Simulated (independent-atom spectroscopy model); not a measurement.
Simulated for a thin foil from relativistic binary-encounter-Bethe cross sections with tabulated yields, Coster-Kronig feeding and branching; no absorption or detector response. Only a fixed set of main lines is modelled (Kα, Kβ; from Sc Lℓ, Lη, Lα, Lβ1-4,6,15, Lγ1-3; from Gd Mα and Mβ, which are rough), and Siegbahn partners within 80 eV are merged at their weighted mean. Lines under 0.5 % are left out. Conditions: 200 keV beam, spectrum up to 40 keV.

**Question.** Every element of the compound shows at least one peak. Which elements are present, and in what ratio?

```
energy (keV)  relative intensity
       0.525               100.0
       2.016                 2.0
       2.120                0.61
       2.293                53.2
       2.395                19.1
       2.467                 4.2
       2.518                 1.8
       2.623                0.66
       2.831                0.66
       3.795                 3.5
       4.142                 1.1
       4.285                90.0
       4.620                40.2
       4.690                16.0
       4.781                0.76
       4.935                13.7
       5.281                 6.2
       5.549                 3.6
      17.374                 8.0
      17.479                15.3
      19.601                 3.9
      19.965                0.59
      30.625                 7.0
      30.973                12.9
      34.964                 3.8
      35.819                0.79
```

In this model the signal per atom, relative to the largest, is 0.470 for the peak at 0.525, 1.00 for the peak at 2.293, 0.847 for the peak at 4.285.

**Answer.** Cs₂MoO₄. Assignments: 0.525 O Kα1,2, 2.016 Mo Lℓ, 2.120 Mo Lη, 2.293 Mo Lα1,2, 2.395 Mo Lβ1, 2.467 Mo Lβ3,4, 2.518 Mo Lβ2,15, 2.623 Mo Lγ1, 2.831 Mo Lγ2,3, 3.795 Cs Lℓ, 4.142 Cs Lη, 4.285 Cs Lα1,2, 4.620 Cs Lβ1, 4.690 Cs Lβ3,4, 4.781 Cs Lβ6, 4.935 Cs Lβ2,15, 5.281 Cs Lγ1, 5.549 Cs Lγ2,3, 17.374 Mo Kα2, 17.479 Mo Kα1, 19.601 Mo Kβ1,3, 19.965 Mo Kβ2, 30.625 Cs Kα2, 30.973 Cs Kα1, 34.964 Cs Kβ1,3, 35.819 Cs Kβ2. Intensity over signal per atom gives O 100.0/0.470 ≈ 210, Mo 53.2/1.00 ≈ 53, Cs 90.0/0.847 ≈ 110, in the ratio 4 : 1 : 2.
